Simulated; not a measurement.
WS$_{2}$:
```
CELL_PARAMETERS angstrom
      3.17173     0.00000     0.00000
     -1.58587     2.74680     0.00000
      0.00000     0.00000    12.55251
ATOMIC_POSITIONS crystal
  W  0.33333 0.66667 0.75000
  W  0.66667 0.33333 0.25000
  S  0.33333 0.66667 0.12569
  S  0.66667 0.33333 0.87431
  S  0.66667 0.33333 0.62569
  S  0.33333 0.66667 0.37431
```

Relaxed with r²SCAN+D4.

**Question.** Give charges and volumes of the independent atoms from Bader basins, DFT-r²SCAN+D4 with PAW potentials.

**Answer.** 

```
atom  Bader charge (e)  Bader volume (Å³)
----  ----------------  -----------------
W1               +1.46               12.7
S3               -0.73               21.0
```

Space group P6_3/mmc. The r²SCAN+D4 relaxation kept the symmetry of its start; phonons on a q-mesh show no instability. The run is not spin-polarised. Spin–orbit coupling is left out wherever it is not named.

Potentials: the later of the program's two PAW sets.
